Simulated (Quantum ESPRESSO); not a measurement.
```
CELL_PARAMETERS angstrom
      3.96816     0.00000     0.00000
      0.00000     3.96816     0.00000
      0.00000     0.00000     4.02798
ATOMIC_POSITIONS crystal
  K  0.00000 0.00000 0.00000
  Mg 0.50000 0.50000 0.50000
  H  0.50000 0.00000 0.50000
  H  0.00000 0.50000 0.50000
  H  0.50000 0.50000 0.00000
```
The cell was made here from a computed Materials Project entry: strained by +1 % along the cube axis and by -0.5 % across it, atoms relaxed (PBE without dispersion, pw.x of a modified build of Quantum ESPRESSO, symmetry kept). The parent is KMgH3 in Pm-3m; whether this form has been observed was not checked. Stability against distortions was not tested.

A lattice sum over point charges, one formal value an element (K +1, Mg +2, H -1), with no Sternheimer factor, costs far less than a self-consistent run. Taken along the main axis of each site's self-consistent tensor, it gives:

| site | V along that axis, point charges (a.u.) |
|---|---|
| Mg (atom 2) | 0.003 |
| H1 (atoms 3, 4) | 0.103 |
| H2 (atom 5) | 0.095 |

### Question
How do the values of PBE PAW (JTH datasets; density from pw.x of Quantum ESPRESSO, gradients reconstructed from it by a script) compare?

### Answer
```json
[
 {"site": "Mg", "Vzz, PAW (a.u.)": "0.023", "PAW over point charges": "6.9"},
 {"site": "H1", "Vzz, PAW (a.u.)": "0.056", "PAW over point charges": "0.5"},
 {"site": "H2", "Vzz, PAW (a.u.)": "0.050", "PAW over point charges": "0.5"}
]
```
  Cores are frozen. Against all-electron runs on small test molecules, this scheme's |Vzz| missed by −3 to +1 % on H. Mg had no test against all-electron runs.
